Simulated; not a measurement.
# BaPtSb-type PaFeSi

Computed with an electronic-structure code (plane waves, PAW, 420 eV cutoff): PBEsol, scalar-relativistic, collinear spin, 8×8×10 k-mesh, Gaussian smearing of 0.05 eV; PAW files: the program's generated set soft_2.

```cif
data_structure
_symmetry_space_group_name_H-M 'P 1'
_symmetry_Int_Tables_number 1
_cell_length_a 4.1216
_cell_length_b 4.1216
_cell_length_c 3.3878
_cell_angle_alpha 90.000
_cell_angle_beta 90.000
_cell_angle_gamma 120.000
_cell_volume 49.84
loop_
_atom_site_label
_atom_site_type_symbol
_atom_site_fract_x
_atom_site_fract_y
_atom_site_fract_z
_atom_site_occupancy
Pa1 Pa 0.00000 0.00000 0.00000 1
Fe1 Fe 0.66667 0.33333 0.50000 1
Si1 Si 0.33333 0.66667 0.50000 1
```

The start was a prototype's sites filled with these elements, not a measured cell.

Magnetic state: ferromagnetic, site spin moments Pa -0.08; Fe 0.74 μB.

Cell and atoms are those of this level's equilibrium.

Path: Γ–M–K–Γ–A–L–H–A | L–M | H–K, with Γ = (0.000, 0.000, 0.000), M = (0.500, 0.000, 0.000), K = (0.333, 0.333, 0.000), A = (0.000, 0.000, 0.500), L = (0.500, 0.000, 0.500), H = (0.333, 0.333, 0.500) in reciprocal vectors of the calculation's cell.

Bands as a text map, energy in eV from the Fermi level (dashes), each leg drawn with the same width, + spin up, o spin down, # both:
```
  2.86 |    # #######   o#        ++++o                 ++      ###     o# 
  2.57 |     #o    o#####             +o               #       #        + #
  2.29 |     #+####+ ##  #       o#ooo +#########+++  #  o#####oo##+++#####
  2.00 |oo+##     ###  ## #+ooo##++#############################+  ####### 
  1.71 |##########ooo###############o###o###########+ ###o#################
  1.43 |########################++++++##################++## o#############
  1.14 |    ++#o#########++             ++############+   ########o########
  0.86 |   oo#++++########o                     ####        o+   ++##o#+  #
  0.57 |###++ oooo++++++o +####   ##         ooooooo       o+   oooo++   o+
  0.29 |    o#++++      +oo      #  ###ooo##########ooo#####  oo+++#o  oo+ 
  0.00 |---o#------------++o---##--##oo+#ooooooo#oo##o+-o#oooo-+---o#oo-+--
 -0.29 |o##++####ooooooooo###oooo##  ##o #####++ ++ #+ ## ##o+#oo##+o+o#ooo
 -0.57 |+oo      +###+ ### oo+###o +++#+##+++++++++++o##++++#o ++  ++##oo  
 -0.86 |###ooooooo    +   o####o+++    o#####o   oooo+o+  ##+o+  ooooo+++++
 -1.14 |   +ooo   +++++++##     o      +##oooooooooo++#   oo#+oooo o +o++++
 -1.43 |++++++####ooo  oo#++++++ o     o ++++++##++#oo#o  ++ o#oo##++++oo  
 -1.71 |     +++++ ooooo+++     ++oo oo++  +++#++oo+++ oo ++++#++++oo  +ooo
 -2.00 |      ooo#######+o        + o ++     o   ++++o++ o   o+oooo++o +###
 -2.29 |    oo#++++++++ #+o        +++       +       +o ++   +#+#++  +#o+++
 -2.57 |   o#++#####   #+o+o   oo      oo   #    o#   +     ##  +####o#+   
 -2.86 |ooo#        ##o+ +o#ooo +      ++#o#    #+ #   o  ###        + #  o
 -3.14 |##+           +   ++#### #    # o#+#  o#    o  +  #+             #+
 -3.43 |+#                  #+++##ooo#o#+   #o+     + oo#o              #  
 -3.71 |  #                o      #++++  o##++       #++++##           #   
 -4.00 |   o          #    +            #+   #       #o     o            ##
 -4.29 |   +       o## #  #            #      #     o +     +o        #    
 -4.57 |    #######+    ##         #  #        #    +  #     +#####  #     
 -4.86 |                            ##          ##o#    ##         o#      
        Γ      M      K      Γ      A      L      H      AL       MH      K
```

(1) By these bands, is it a metal or an insulator, and if it has a gap, where are the band edges on this path?

Answer:

(1) A metal: bands cross the Fermi level.

No spin–orbit coupling, a notable omission for heavy elements. The run wasn't fully tested for a lower electronic state. Site moments are of spin, integrated over atomic spheres.

Cost: a run of the calculation behind this (3 atoms in its input, 3 SCF iterations) took 26 s of wall time on 4 threads of Arm Neoverse V1, with a peak memory of 0.6 GiB. Launch command: `dft run input.yaml --threads 4 --pin off --max-ram 4096MiB --backend cpu --events-out ev --progress --plain --runs-dir out`. The host was shared, and the program was a development build.
